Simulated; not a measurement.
Al$_{2}$O$_{3}$ in space group R-3 (No. 148; Al on 3a, Al on 3b, Al on 6c, O on 18f) under volume change, DFT-PBEsol with PAW potentials, shape and atoms relaxed at each volume.

| V (Å³/atom) | E − E(relaxed) (meV/atom) | P (GPa) | gap on the k-mesh (eV) |
|---|---|---|---|
| 8.186 | 51.9 | 22.25 | 6.72 |
| 8.456 | 21.8 | 13.65 | 6.43 |
| 8.726 | 5.2 | 6.30 | 6.14 |
| 8.996 | 0.0 | 0.00 | 5.83 |
| 9.266 | 4.6 | -5.39 | 5.52 |
| 9.536 | 17.7 | -9.98 | 5.23 |
| 9.805 | 37.9 | -13.90 | 4.94 |

### Question
What does a third-order Birch–Murnaghan fit give for V₀, B₀ and B′?

### Answer
V₀ = 9.00 Å³/atom, B₀ = 193 GPa, B′ = 4.2.

### Question
Roughly how does the gap respond to pressure, taking B₀ and the slope of a straight line of gap against ln V through all seven volumes?

### Answer
dE_g/d ln V ≈ -9.9 eV, so dE_g/dP = −(dE_g/d ln V)/B₀ ≈ 51 meV/GPa (for the gap sampled on this mesh).

The workflow started from a Materials Project entry (that database holds measured and hypothetical structures alike); the Crystallography Open Database copy checked does not list it. It is not the phase usual at ambient conditions (space group No. 167). The PBEsol relaxation kept the symmetry of its start; whether a distortion lowers the energy is not shown.

Potentials: the later of the program's two PAW sets.
